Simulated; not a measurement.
Here is the system:

BAs:
```xyz
8
Lattice="6.5338 0.0000 0.0000 0.0000 3.3794 0.0000 0.0000 0.0000 5.6210" Properties=species:S:1:pos:R:3 pbc="T T T"
B      1.0469     0.8449     2.2528
B      2.2200     2.5346     5.0633
B      5.4869     2.5346     3.3682
B      4.3138     0.8449     0.5577
As     5.4652     0.8449     2.1997
As     4.3354     2.5346     5.0102
As     1.0685     2.5346     3.4213
As     2.1983     0.8449     0.6108
```

This is the LDA-relaxed structure. x, y and z are the axes in which the lattice vectors are written.

**Question.** All from LDA in a plane-wave PAW code, unless another level is named. Estimate the electronic dielectric constant ε∞ (DFPT).

**Answer.** 9.25 (xx), 9.30 (yy), 8.34 (zz).

**Question.** And the static dielectric constant ε0 (ions relaxed, cell fixed)?

**Answer.** 9.42 (xx), 9.37 (yy), 8.44 (zz).

**Question.** Next, the Born charges (a third of the trace)?

**Answer.** B -0.32, As +0.32 e.

Space group Pnma. The start of the workflow was typed in or built on a structure type; neither database checked (COD, Materials Project) lists it. It is not the phase usual at ambient conditions (space group No. 216). The cell was relaxed with LDA under the symmetry of its start; phonons on a q-mesh show no instability. The volume moved by 23 % from the start of the relaxation. Its formation energy is positive at this level, so the cell may be metastable or incomplete. Spin–orbit coupling is left out wherever it is not named.

Potentials: the later of the program's two PAW sets.
